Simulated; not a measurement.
A decomposition energy, worked out: MgSe5

The calculation used DFT PBE, scalar-relativistic, plane waves, PAW. Settings: cutoff 420 eV, Γ-centred meshes spaced at most about 0.3 Å⁻¹, and about 0.25 Å⁻¹ or finer for metals (2π included), Gaussian smearing. No spin polarisation.

Formation energies are uncorrected and refer to the elements' standard structures at the same level.

These are static total energies at zero pressure. The reference form of Se is held partly by dispersion forces, which this level lacks.

A trial structure of MgSe5 (reached from: SnAu5 type (R32); relaxed: space group R32 (No. 155), a = 7.081 Å, c = 10.598 Å) has a formation energy of -0.112 eV/atom. It holds Se–Se nets (shortest 2.62 Å). At its composition the lowest mixture among the elements and 2 reference phases computed alike (others may be missing) consists of these:

```csv
phase,source,ΔE_f (eV/atom)
Se (solid),element,0.000
MgSe (P6_3mc),Materials Project,-1.261
```

Problem. Write the balanced decomposition and find its energy per atom, per formula unit and per mole of formula units.

Solution. Balancing Mg and Se gives MgSe5 → 4 Se + MgSe. The left side holds 6 atoms, and the products take 4/6 (Se) and 2/6 (MgSe) of them. The mixture therefore lies at 4/6 × (0.000) + 2/6 × (-1.261) = -0.420 eV/atom. The reaction energy is -0.420 − (-0.112) = -0.308 eV/atom. Times 6 atoms that is -1.848 eV per MgSe5, and times 96.485 it is -178 kJ per mole of MgSe5. Decomposition is downhill, so the trial structure is unstable against this mixture.
